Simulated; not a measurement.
# Phonons of ThCr2Si2-type ThPt₂Si₂

Method: PBEsol, scalar-relativistic; no spin polarisation; PAW, 420 eV, Gaussian smearing of 0.15 eV. The datasets are the program's generated set soft_2.

```
CELL_PARAMETERS angstrom
-2.10766 2.10766 4.95287
2.10766 -2.10766 4.95287
2.10766 2.10766 -4.95287
ATOMIC_POSITIONS crystal
Th 0.00000 0.00000 0.00000
Pt 0.75000 0.25000 0.50000
Pt 0.25000 0.75000 0.50000
Si 0.38071 0.38071 0.00000
Si 0.61929 0.61929 0.00000
```

The start was a prototype's sites filled with these elements; the Crystallography Open Database holds the compound in this structure.

Force constants come from finite displacements in a 2×2×2 supercell (the unit cell's 12×12×12 k-mesh, folded to it); the long-range dipole term is not included. Points in reciprocal vectors of this cell: Γ = (0.000, 0.000, 0.000), X = (0.000, 0.000, 0.500), P = (0.250, 0.250, 0.250), N = (0.000, 0.500, 0.000), M = (0.500, 0.500, -0.500), S = (0.295, 0.705, -0.295), S0 = (-0.295, 0.295, 0.295), R = (-0.091, 0.091, 0.500), G = (0.500, 0.500, -0.091).

Frequencies at the named points (cm⁻¹, imaginary ones negative):
```
point                                               ω (cm⁻¹)
    Γ       0 0 0 43 60 60 95 95 120 257 284 284 310 310 428
    X   62 71 76 77 78 88 95 106 118 252 299 308 315 330 400
    P    69 69 74 75 89 91 91 98 117 252 302 302 324 324 400
    N  -34 -28 49 60 73 87 94 95 109 258 296 299 309 318 401
    M   50 50 64 64 76 84 84 103 104 284 290 290 307 307 418
    S  -24 -22 51 69 71 83 93 97 110 263 296 299 309 317 401
   S0  -24 -22 51 69 71 83 93 97 110 263 296 299 309 317 401
    R   63 65 69 74 81 89 94 105 114 254 300 307 315 327 400
    G   63 65 69 74 81 89 94 105 114 254 300 307 315 327 400
```

Task: Is the structure dynamically stable along this path, and where does the spectrum end?

Result: No: a branch is imaginary, down to 34i cm⁻¹ at N. The highest frequency is 428 cm⁻¹, at Γ. Points that don't fit the supercell are interpolated.

The compound is known in this structure, so the unstable mode may be the calculation's: soft modes are sensitive to the volume, the k-mesh, the supercell and spin–orbit coupling, and real crystals can be held by temperature.

The crystal is a metal or nearly so; low and unstable modes depend on mesh and smearing.

It ran for 41 min on 4 threads of Arm Neoverse V2 (shared host), peak memory 7 GiB.

Spin–orbit coupling, which matters for such heavy elements, is left out.
